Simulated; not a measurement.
GaN in space group P4_2/mnm (No. 136; Ga on 4g, N on 4f) at seven volumes, the unnamed program at the r²SCAN level (PAW), shape and atoms relaxed at each. One row is withheld.

| V (Å³/atom) | P (GPa) | gap on the k-mesh (eV) |
|---|---|---|
| 10.824 | ? | ? |
| 11.181 | 12.83 | 2.72 |
| 11.538 | 5.93 | 2.53 |
| 11.895 | 0.00 | 2.35 |
| 12.252 | -5.08 | 2.17 |
| 12.609 | -9.43 | 1.99 |
| 12.965 | -13.13 | 1.81 |

Question: Fit the shown pressures and predict the withheld one.

Answer: P = (3/2)B₀(x^(7/2) − x^(5/2))[1 + (3/4)(B′ − 4)(x − 1)] with x = (V₀/V)^(2/3). Least squares on the six rows gives V₀ = 11.895 Å³/atom, B₀ = 182 GPa, B′ = 4.16. At V = 10.824, x = 1.0649 and P = 20.90 GPa. The run itself gave 20.84 GPa.

Question: Do the same for the gap.

Answer: A parabola in y = ln(V/V₀) gives E_g = 2.35 + (-6.1)y + (-2)y² eV; at y = -0.0944 that is 2.90 eV. The run gave 2.91 eV.

The start of the workflow was typed in or built on a structure type; neither database checked (COD, Materials Project) lists it. It is not the phase usual at ambient conditions (space group No. 186, 216). The cell was relaxed with r²SCAN under the symmetry of its start; its stability against distortions is not shown here. Scalar-relativistic: spin–orbit coupling is off unless named, which matters more the heavier the elements.

Potentials: the later of the program's two PAW sets.
